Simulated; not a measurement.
Ge:
```
CELL_PARAMETERS angstrom
      5.65140     0.00000     0.00000
      0.00000     5.65140     0.00000
      0.00000     0.00000    31.00000
ATOMIC_POSITIONS crystal
  Ge 0.00000 0.00000 0.50000
  Ge 0.50000 0.50000 0.50000
  Ge 0.15590 0.65590 0.54188
  Ge 0.84410 0.34410 0.54188
  Ge 0.65590 0.84410 0.45812
  Ge 0.34410 0.15590 0.45812
```
Free-standing layer in the xy plane with vacuum along z and no interaction between images.

Relaxed with PBE.

Problem. All from the unnamed program at the PBE level (PAW), unless another level is named. Give the electronic character.

Solution. metallic.

Problem. Next, the gap with spin–orbit coupling?

Solution. none.

Problem. What about the work function?

Solution. 4.56 eV.

Space group P-42_1m (buckled pentagonal (penta-graphene)-type). The layer was typed in or built on a layer type; whether it exists free-standing was not checked. The cell was relaxed with PBE under the symmetry of its start; whether a distortion lowers the energy is not shown. Spin–orbit coupling is left out wherever it is not named.

Potentials: the later of the program's two PAW sets.
